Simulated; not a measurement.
ScBRh3:
```cif
data_BRh3Sc
_chemical_formula_sum 'Sc1 B1 Rh3'
_space_group_name_H-M_alt 'Pm-3m'
_space_group_IT_number 221
_space_group_name_Hall '-P 4 2 3'
_cell_length_a 4.11755
_cell_length_b 4.11755
_cell_length_c 4.11755
_cell_angle_alpha 90.000
_cell_angle_beta 90.000
_cell_angle_gamma 90.000
loop_
_atom_site_label
_atom_site_type_symbol
_atom_site_symmetry_multiplicity
_atom_site_Wyckoff_symbol
_atom_site_fract_x
_atom_site_fract_y
_atom_site_fract_z
_atom_site_occupancy
Sc1 Sc 1 a 0.00000 0.00000 0.00000 1
B1 B 1 b 0.50000 0.50000 0.50000 1
Rh1 Rh 3 c 0.00000 0.50000 0.50000 1
```

Relaxed with PBE.

Tabulate the valence density and the electron localisation function along the shortest Rh–Rh contact (2.91 Å), PBE (plane waves, PAW).



```tsv
distance from Rh (Å)	density (e/Å³)	ELF
0.29	11.58	0.77
0.44	8.30	0.74
0.58	5.18	0.66
0.73	2.75	0.52
0.87	1.24	0.34
1.02	0.62	0.23
1.16	0.41	0.22
1.31	0.33	0.28
1.46	0.31	0.31
1.60	0.33	0.28
1.75	0.41	0.22
1.89	0.62	0.23
2.04	1.24	0.34
2.18	2.75	0.52
2.33	5.18	0.66
2.47	8.30	0.74
2.62	11.58	0.77
```

The density is the valence pseudo-density with augmentation charge, so density and ELF within about 1 Å of a nucleus are not all-electron values.

The first step of the workflow began from a Materials Project structure, measured or hypothetical; the Crystallography Open Database files this formula in space group No. 221, but the cells were not matched. Whether it is the stable phase at ambient conditions was not checked. The PBE relaxation kept the symmetry of its start; of distortions, only those at the zone centre were tested. The run is not spin-polarised.

Potentials: the later of the program's two PAW sets.
